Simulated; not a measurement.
LaSe (rock salt)

Space group Fm-3m (No. 225); a = 6.107 Å, b = 6.107 Å, c = 6.107 Å, α = 90.00°, β = 90.00°, γ = 90.00°

```json
[
 {"atom": "La", "site": "4a", "symmetry": "m-3m", "x": "0.0000", "y": "0.0000", "z": "0.0000"},
 {"atom": "Se", "site": "4b", "symmetry": "m-3m", "x": "0.5000", "y": "0.5000", "z": "0.5000"}
]
```
(The calculation used a cell of 2 atoms; values per cell refer to that cell.)

Two coordinates are scanned: the volume, and the ratio of the stretch along z (the conventional c axis) to the stretch across it. Atoms keep their fractional coordinates.

Computed with PBE (plane waves to 420 eV, PAW, scalar-relativistic). k mesh 13×13×13 (Γ-centred), Fermi-Dirac smearing 0.05 eV. Compression counts positive. With partly filled bands, the response to shear is sensitive to the k mesh, so small differences along c/a are uncertain. LaSe is run without spin polarisation. LaSe was relaxed with its symmetry unable to fall. The last digit holds for this mesh only.

Changes of σzz (GPa) from the point V/V₀ = 1.000, (c/a)/(c/a)₀ = 1.000 when one coordinate moves alone (two changes are said to add if the coupling is within 5 % of the smaller one, nearly so within 20 %):

```tsv
point	change
V/V₀ = 1.000, (c/a)/(c/a)₀ = 0.960	4.72
V/V₀ = 1.000, (c/a)/(c/a)₀ = 0.980	2.18
V/V₀ = 0.960, (c/a)/(c/a)₀ = 1.000	3.07
V/V₀ = 0.980, (c/a)/(c/a)₀ = 1.000	1.45
V/V₀ = 1.020, (c/a)/(c/a)₀ = 1.000	-1.30
V/V₀ = 1.040, (c/a)/(c/a)₀ = 1.000	-2.46
V/V₀ = 1.000, (c/a)/(c/a)₀ = 1.020	-1.84
V/V₀ = 1.000, (c/a)/(c/a)₀ = 1.040	-3.36
```

Problem. What is the change at V/V₀ = 1.020, (c/a)/(c/a)₀ = 0.960, where both move, and how far is it from the sum?

Solution. The sum of the single changes is -1.30 + (4.72) = 3.42; the calculation gives 3.01, so the coupling contributes -0.41 (over 20 % of the smaller single change, not additive).

Problem. What is the change at V/V₀ = 1.020, (c/a)/(c/a)₀ = 1.020, where both move, and how far is it from the sum?

Solution. The sum of the single changes is -1.30 + (-1.84) = -3.14; the calculation gives -2.96, so the coupling contributes 0.18 (under 20 % of the smaller single change, nearly additive).

Problem. Do the two effects add at V/V₀ = 0.960, (c/a)/(c/a)₀ = 1.020? Give the computed change.

Solution. The sum of the single changes is 3.07 + (-1.84) = 1.23; the calculation gives 0.84, so the coupling contributes -0.39 (over 20 % of the smaller single change, not additive).

(A scan under strain: stresses follow from slopes of the energy per volume, elastic moduli from its curvatures.)
